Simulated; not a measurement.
V₃Ge in space group Fm-3m (No. 225; Ge on 4a, V on 4b, V on 8c) at seven volumes, plane-wave PAW PBEsol, scaled uniformly. One row is withheld.

```json
[
 {"V (Å³/atom)": "11.867", "P (GPa)": "22.95"},
 {"V (Å³/atom)": "12.258", "P (GPa)": "14.07"},
 {"V (Å³/atom)": "12.649", "P (GPa)": "6.48"},
 {"V (Å³/atom)": "13.041", "P (GPa)": "0.00"},
 {"V (Å³/atom)": "13.432", "P (GPa)": "?"},
 {"V (Å³/atom)": "13.823", "P (GPa)": "-9.73"},
 {"V (Å³/atom)": "14.214", "P (GPa)": "-13.76"}
]
```

Problem. Fit the shown pressures and predict the withheld one.

Solution. P = (3/2)B₀(x^(7/2) − x^(5/2))[1 + (3/4)(B′ − 4)(x − 1)] with x = (V₀/V)^(2/3). Least squares on the six rows gives V₀ = 13.047 Å³/atom, B₀ = 195 GPa, B′ = 4.60. At V = 13.432, x = 0.9808 and P = -5.30 GPa. The run itself gave -5.03 GPa, somewhat off the smooth curve. The weak magnetic moments may change with volume, which a single equation of state does not describe.

The cell is a constructed one: a structure type filled with these elements; neither database checked (COD, Materials Project) lists it. COD files the formula under space group No. 223, so this cell is another polymorph or a model. Whether it is the stable phase at ambient conditions was not checked. The cell was relaxed with PBEsol under the symmetry of its start. At this level the phase is mechanically unstable. At the relaxed volume the state is weakly ferrimagnetic: V on 8c carries about 0.24 μB and V on 4b a small opposite moment. Only a ferromagnetic order was set, so this is not a proven ground state.

Potentials: the earlier of the program's two PAW sets. The files were generated under PBE; for other functionals the program regenerates the frozen cores, and for LDA and PBEsol the local potential too.
